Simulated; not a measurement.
## Field gradients along an isostructural series (Fd-3m)

All values are calculated (DFT, r2SCAN, plane waves and PAW, scalar-relativistic, 500 eV cutoff), not measured. The cells come from the Materials Project (computed, not necessarily observed phases), with the atoms as given. Spin–orbit coupling is left out, which moves gradients at and beside heavy atoms (La) by some per cent and at some sites by far more. All compounds take space group Fd-3m with the same Wyckoff sites and nearly the same cell shape, and differ in the element M (In, Y, La). Sites are named by their Wyckoff letter. V_zz in 10²¹ V/m².

```json
{"M": "In", "compound": "MgIn2Se4", "source": "MP", "cell edges (Å)": "11.459", "first shell of Se on e": "1 Mg at 2.62 Å, 3 In at 2.78 Å", "Se on e: V_zz (η)": "?", "M on d: V_zz (η)": "?"}
{"M": "Y", "compound": "Y2MgSe4", "source": "MP", "cell edges (Å)": "11.636", "first shell of Se on e": "1 Mg at 2.61 Å, 3 Y at 2.86 Å", "Se on e: V_zz (η)": "7.02 (0.00)", "M on d: V_zz (η)": "0.71 (0.00)"}
{"M": "La", "compound": "La2MgSe4", "source": "MP", "cell edges (Å)": "12.152", "first shell of Se on e": "1 Mg at 2.67 Å, 3 La at 3.02 Å", "Se on e: V_zz (η)": "8.93 (0.00)", "M on d: V_zz (η)": "2.46 (0.00)"}
```

Task: Estimate the values withheld for MgIn2Se4.

Result: Se on e: -0.53 (0.00); In on d: -0.66 (0.00).

Cost: 3 timed runs behind this (inputs of 14 atoms) needed 67 to 98 s of wall time each, on one thread of Arm Neoverse V1 or Arm Neoverse V2. Launch command: `dft run input.yaml --threads 1 --pin off --max-ram 2560MiB --backend cpu --events-out ev --progress --plain --runs-dir out`. The hosts were shared, so the times are rough. The program was a development build.
